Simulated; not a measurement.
# Property card for two-dimensional SnH

SnH:
```xyz
4
Lattice="4.7175 0.0000 0.0000 -2.3587 4.0855 0.0000 0.0000 0.0000 35.0000" Properties=species:S:1:pos:R:3 pbc="T T F"
Sn     0.0000     2.7236    17.0895
Sn     2.3587     1.3618    17.9105
H      0.0000     2.7236    15.3521
H      2.3587     1.3618    19.6479
```
The layer is periodic in x and y and isolated along z.

Method: the unnamed program at the PBE level (PAW). Lattice and atoms are relaxed at this level; other levels are named.

**Structure**

```
Property                                    Result
-------------------------------------  -----------
In-plane lattice                       a = 4.717 Å
Distance between the outermost nuclei       4.30 Å
```

**Electronic structure**

```
Item                                                                                             Result
--------------------------------------------------------------------  ---------------------------------
Band gap                                                                               0.43 eV (direct)
Valence-band maximum                                                                               at Γ
Conduction-band minimum                                                                            at Γ
Ionisation potential (Kohn–Sham)                                                                5.01 eV
Electron affinity (Kohn–Sham)                                                                   4.58 eV
Electron effective mass, in the valley at Γ                                                    0.027 mₑ
Hole effective mass, in the valley at Γ                               band 1: 0.49 mₑ; band 2: 0.027 mₑ
Electron effective mass with spin–orbit coupling, in the valley at Γ                           0.020 mₑ
Hole effective mass with spin–orbit coupling, in the valley at Γ                               0.026 mₑ
Gap with spin–orbit coupling                                                                    0.22 eV
```

Space group P-3m1 (capped honeycomb (chair)-type). The layer was typed in or built on a layer type; whether it exists free-standing was not checked. The cell was relaxed with PBE under the symmetry of its start; whether a distortion lowers the energy is not shown. Scalar-relativistic: spin–orbit coupling is off unless named, which matters more the heavier the elements.

Potentials: the later of the program's two PAW sets.
